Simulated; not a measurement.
Here is the system:

AlAg:
```cif
data_AgAl
_chemical_formula_sum 'Ag1 Al1'
_space_group_name_H-M_alt 'P 1'
_space_group_IT_number 1
_cell_length_a 3.76161
_cell_length_b 3.76161
_cell_length_c 3.76161
_cell_angle_alpha 60.000
_cell_angle_beta 60.000
_cell_angle_gamma 60.000
loop_
_space_group_symop_operation_xyz
  'x, y, z'
loop_
_atom_site_label
_atom_site_type_symbol
_atom_site_fract_x
_atom_site_fract_y
_atom_site_fract_z
_atom_site_occupancy
Ag1 Ag 0.00000 0.00000 0.00000 1
Al1 Al 0.50000 0.50000 0.50000 1
```

This is the PBEsol-relaxed structure.

Problem. All from PBEsol in a plane-wave PAW code, unless another level is named. Give the bulk modulus (Birch–Murnaghan fit).

Solution. 76.0 GPa.

Problem. Next, the highest zone-centre frequency?

Solution. 199 cm^-1.

Space group Fm-3m (rock salt). The start of the workflow was typed in or built on a structure type; neither database checked (COD, Materials Project) lists it. Whether it is the stable phase at ambient conditions was not checked. The PBEsol relaxation kept the symmetry of its start. At this level the phase is mechanically unstable. No spin polarisation was allowed. The volume moved by 18 % from the start of the relaxation. Its formation energy is positive at this level, so the cell may be metastable or incomplete. As this level gives no gap, phonon frequencies hold no LO–TO term and depend on the k-mesh and smearing (Fermi–Dirac, 0.1 eV here).

Potentials: the earlier of the program's two PAW sets. The files were generated under PBE; for other functionals the program regenerates the frozen cores, and for LDA and PBEsol the local potential too.
